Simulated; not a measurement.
# Al3Ni and its competing phases

These are results of an electronic-structure code, DFT PBE, scalar-relativistic, plane waves, PAW, not measurements. All cells share a 420 eV cutoff and Γ-centred k meshes spaced at most about 0.3 Å⁻¹ (about 0.25 or finer for metals, 2π included). No spin polarisation.

Formation energies are uncorrected and refer to the elements' standard structures at the same level.

These are static total energies at zero pressure.

The competitors are the elements and 7 reference phases of this chemical system (from databases or known types: Al3Ni, Al3Ni2, Al3Ni5, Al4Ni3, AlNi, AlNi2, AlNi3), relaxed at the same level; other known phases may be missing.

The candidate was reached from: Al and Ni ordered on hcp sites.

```
Al Ni
1.0
     2.82934    0.00000    0.00000
    -1.41467    2.45028    0.00000
     0.00000    0.00000    8.40226
Al Ni
3 1
Direct
  0.00000 0.00000 0.00000
  0.33333 0.66667 0.27883
  0.33333 0.66667 0.72117
  0.00000 0.00000 0.50000
```

Task: Is it stable, and against what?

Result: Not the lowest form: another structure of the same formula lies lower. Its formation energy is -0.187 eV/atom. The lowest competing phase at this composition is this:

| phase | space group | source | share of atoms | ΔE_f (eV/atom) |
| --- | --- | --- | --- | --- |
| Al3Ni | Pnma (No. 62) | Materials Project | 1.0000 | -0.406 |

The candidate lies 0.22 eV/atom above this phase. The candidate matches no cell in the subsets of the Crystallography Open Database and the Materials Project at hand. The margin is far too high for a likely synthesis.
